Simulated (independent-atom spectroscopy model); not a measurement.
BaCd₂Sb₂: photoelectron survey

Material: BaCd₂Sb₂, density 6.098 g/cm³ (from a DFT-relaxed cell). Simulated survey. Each area is atoms × Dirac-Hartree-Slater cross section × dipole angular factor (unpolarised light) × TPP-2M mean free path, with flat transmission and tabulated elemental binding energies, so there are no chemical shifts. The TPP-2M gap parameter is set to 0, which shortens the paths if the solid is an insulator. At this photon energy non-dipole terms are ignored and TPP-2M is extrapolated. Listed are full shells bound by more than 14 eV, with kinetic energy above 150 eV and area above 1 % of the strongest (a doublet is listed only if both partners pass the cuts on binding and kinetic energy, and then whole if its stronger partner passes 1 %); Auger lines and the 2s levels of N, O and F are left out, and shallow levels are bands in real solids.

Conditions: photon energy 9251.7 eV, 45° between source and analyser.

| binding energy (eV) | assignment | relative intensity |
| --- | --- | --- |
| 32.1 | Sb 4d5/2 | 1.0 |
| 33.3 | Sb 4d3/2 | 0.73 |
| 63.9 | Cd 4p | 5.4 |
| 89.9 | Ba 4d5/2 | 1.2 |
| 92.6 | Ba 4d3/2 | 0.86 |
| 95.6 | Sb 4p | 7.6 |
| 109.8 | Cd 4s | 3.1 |
| 153.2 | Sb 4s | 4.0 |
| 178.6 | Ba 4p3/2 | 3.9 |
| 192.0 | Ba 4p1/2 | 2.3 |
| 253.5 | Ba 4s | 2.8 |
| 405.2 | Cd 3d5/2 | 4.3 |
| 411.9 | Cd 3d3/2 | 3.1 |
| 528.2 | Sb 3d5/2 | 6.5 |
| 537.5 | Sb 3d3/2 | 4.7 |
| 618.4 | Cd 3p3/2 | 19.0 |
| 652.6 | Cd 3p1/2 | 11.0 |
| 766.4 | Sb 3p3/2 | 24.4 |
| 772.0 | Cd 3s | 14.9 |
| 780.5 | Ba 3d5/2 | 6.0 |
| 795.7 | Ba 3d3/2 | 4.4 |
| 812.7 | Sb 3p1/2 | 14.2 |
| 940.0 | Sb 3s | 17.5 |
| 1063.0 | Ba 3p3/2 | 17.4 |
| 1137.0 | Ba 3p1/2 | 10.2 |
| 1293.0 | Ba 3s | 11.0 |
| 3538.0 | Cd 2p3/2 | 84.8 |
| 3727.0 | Cd 2p1/2 | 48.4 |
| 4018.0 | Cd 2s | 50.9 |
| 4132.0 | Sb 2p3/2 | 100.0 |
| 4380.0 | Sb 2p1/2 | 56.9 |
| 4698.0 | Sb 2s | 51.9 |
| 5247.0 | Ba 2p3/2 | 60.1 |
| 5624.0 | Ba 2p1/2 | 33.3 |
| 5989.0 | Ba 2s | 23.9 |

Problem. How do the shares of the listed intensity compare with the atomic fractions?

Solution. Sb: 40.7 % of the intensity, 40.0 % of the atoms; Cd: 34.4 % of the intensity, 40.0 % of the atoms; Ba: 24.9 % of the intensity, 20.0 % of the atoms. Subshell cross sections and mean free paths differ from peak to peak.
